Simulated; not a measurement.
# MgO, first-principles data

MgO:
```xyz
4
Lattice="3.3027 0.0000 0.0000 -1.6514 2.8602 0.0000 0.0000 0.0000 5.0207" Properties=species:S:1:pos:R:3 pbc="T T T"
Mg     0.0000     1.9068     0.0188
Mg     1.6514     0.9534     2.5292
O      0.0000     1.9068     2.0126
O      1.6514     0.9534     4.5230
```

Space group P6_3mc (No. 186), wurtzite; conventional cell a = b = 3.303 Å, c = 5.021 Å, α = β = 90.00°, γ = 120.00°.

Method: PBEsol in a plane-wave PAW code. The cell and atoms are relaxed at this level. Other levels are named where they apply.

**Cell and energy**

- Volume per atom: 11.86 Å³
- Density: 2.82 g/cm³
- Formation energy from the elements (no fitted shifts): -2619 meV/atom

**Electronic structure**

Band gap: 3.36 eV (direct)
Valence-band maximum: at Γ
Conduction-band minimum: at Γ
Electron effective mass: 0.34 mₑ (isotropic)
Weight of the conduction-edge state by species (Voronoi cells): Mg 51 %, O 49 %
Hole effective mass: 0.36, 5.8, 5.8 mₑ (principal values)
Weight of the valence-edge state by species (Voronoi cells): O 94 %, Mg 6 %
HSE06 gap on the PBEsol cell: 5.09 eV

**Mechanics**

Elastic constants (relaxed ions, GPa): C11 = 191, C12 = 102, C13 = 97.2, C33 = 105, C44 = 60.9
Mechanical stability: stable (all eigenvalues of C positive)
Hill bulk and shear moduli: 112 and 41.1 GPa
Young's modulus: 110 GPa
Poisson's ratio: 0.34
Debye temperature from the elastic constants: 559 K
Piezoelectric stress constants (proper, relaxed ions, C/m²): e15 = e24 = -0.37, e31 = e32 = -0.72, e33 = 2.04

**Dielectric response**

- Electronic dielectric constant ε∞ (DFPT) = 3.03 (xx = yy), 3.14 (zz)
- Static dielectric constant ε0 (ions relaxed, cell fixed) = 5.59 (xx = yy), 7.32 (zz)
- Born charges (a third of the trace) = Mg +1.83, O -1.83 e
- Largest static χ(2) component = 5.5 pm/V

**Phonons**

Highest zone-centre frequency (without LO–TO term): 521 cm⁻¹
Zone-centre stability: no imaginary mode at Γ
Dynamical stability on the path: stable (no imaginary branch)
Zero-point energy: 73.3 meV/atom
Vibrational entropy at 300 K: 15.3 J/(K·mol of atoms)

The workflow started from a Materials Project entry (that database holds measured and hypothetical structures alike); the Crystallography Open Database copy checked does not list it. It is not the phase usual at ambient conditions (space group No. 225). Symmetry was held in the PBEsol relaxation. The references are the lowest solids computed at this level, not always the standard phases (solids in place of the gases).

Potentials: the later of the program's two PAW sets.
